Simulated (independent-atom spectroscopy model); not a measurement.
## LiFe₂OF₅: electron backscattering and penetration

Material: LiFe₂OF₅, density 3.673 g/cm³ (from a DFT-relaxed cell). Monte Carlo simulation with 6000 electron tracks, free-atom Dirac elastic cross sections and the Joy-Luo stopping power; no straggling, secondaries or channelling.

Beam tilt 0° from the normal.

```
beam (keV)  backscatter coefficient  mean exit energy / beam energy  depth holding 99 % of tracks (nm)  median deposition depth (nm)  radius holding 90 % of exits (nm)
         3                     0.19                            0.63                                100                            37                                 58
        25                     0.18                            0.62                               3600                          1300                               2200
        50                     0.18                            0.60                              12000                          4200                               7400
```

Run: 2.2 s of CPU time on 1 thread of Intel(R) Xeon(R) Processor @ 2.60GHz (shared host), peak memory 0.87 GiB.
